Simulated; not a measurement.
Data:

ZnCu2SnS4:
Space group I-4 (No. 82); a = b = 5.414 Å, c = 10.821 Å, α = β = γ = 90.00°

```
atom  site  symmetry       x       y       z
----  ----  --------  ------  ------  ------
Cu      2a      -4..  0.0000  0.0000  0.0000
Cu      2c      -4..  0.0000  0.5000  0.2500
Zn      2d      -4..  0.5000  0.0000  0.2500
Sn      2b      -4..  0.0000  0.0000  0.5000
S       8g         1  0.2578  0.2643  0.3709
```
(The calculation used a cell of 8 atoms; values per cell refer to that cell.)

This is the r²SCAN-relaxed structure.

Problem. All from the unnamed program at the r²SCAN level (PAW), unless another level is named. Predict the Bader charges.

Solution. Cu +0.54, Zn +0.94, Sn +1.53, S -0.89 e.

The cell was relaxed with r²SCAN under the symmetry of its start. The run is not spin-polarised. Spin–orbit coupling is left out wherever it is not named.

Potentials: the later of the program's two PAW sets.
